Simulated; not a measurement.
TaSi$_{2}$:
```
CELL_PARAMETERS angstrom
      4.80744     0.00000     0.00000
     -2.40372     4.16337     0.00000
      0.00000     0.00000     6.59564
ATOMIC_POSITIONS crystal
  Ta 0.00000 0.50000 0.33333
  Ta 0.50000 0.00000 0.00000
  Ta 0.50000 0.50000 0.66667
  Si 0.84124 0.68249 0.00000
  Si 0.15876 0.84124 0.66667
  Si 0.31751 0.15876 0.33333
  Si 0.15876 0.31751 0.00000
  Si 0.84124 0.15876 0.66667
  Si 0.68249 0.84124 0.33333
```

Relaxed with PBE. Special points in fractions of this cell's reciprocal vectors: Γ (0.000, 0.000, 0.000); M (0.500, 0.000, 0.000); K (0.333, 0.333, 0.000); A (0.000, 0.000, 0.500); L (0.500, 0.000, 0.500); H (0.333, 0.333, 0.500).

Task: List the band energies nearest the Fermi level at these points for the unnamed program at the PBE level (PAW).

Result: In eV from the Fermi level; about four levels below and three above (degenerate sets whole), none deeper than 8.9 eV; points with the same levels are listed once.

```tsv
k	below	above
Γ	-2.47 -2.18 -2.18 -1.51	0.72 2.91 2.91
M	-1.09 -0.75 -0.10 -0.08	0.84 1.12 1.49
K	-1.94 -1.94 -1.75 -1.72 -1.72	0.33 0.33 0.53
A	-2.21 -2.07 -1.81 -1.81	1.11 1.11 2.49 2.49
L	-2.04 -2.03 -1.86 -0.70 -0.30	1.50 1.89 2.45
H	-0.77 -0.77 -0.17 -0.17	0.91 1.53 1.53
```

Space group P6_422. The first step of the workflow began from a Materials Project structure, measured or hypothetical; the Crystallography Open Database files this formula in space group No. 181, but the cells were not matched. Whether it is the stable phase at ambient conditions was not checked. The PBE relaxation kept the symmetry of its start; its stability against distortions is not shown here. No spin polarisation was allowed. Scalar-relativistic: spin–orbit coupling is off unless named, which matters more the heavier the elements.

Potentials: the earlier of the program's two PAW sets.
